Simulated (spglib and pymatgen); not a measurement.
**LaTaO$_{4}$: a form to analyse**

LaTaO₄: orthorhombic, a = 3.9516 Å, b = 14.7428 Å, c = 5.6456 Å, α = 90.00°, β = 90.00°, γ = 90.00°.

**Question.** Compute d for (-2 0 3) and (332) and their interplanar angle.

**Answer.** d(-2 0 3) = 1.363 Å, d(332) = 1.160 Å, angle between normals 108.0°; both lie in the zone [-9 13 -6].

**Question.** Give the spacings of the planes (2 1 -2) and (2 3 -1) and the angle between them.

**Answer.** d(2 1 -2) = 1.609 Å, d(2 3 -1) = 1.744 Å, angle between normals 21.0°; both lie in the zone [5 -2 4].

**Question.** Compute d for (-1 3 3) and (212) and their interplanar angle.

**Answer.** d(-1 3 3) = 1.606 Å, d(212) = 1.609 Å, angle between normals 79.0°; both lie in the zone [3 8 -7].

Structure: Materials Project mp-3998, relaxed with DFT. Analysis: spglib and pymatgen, 0.01 Å.
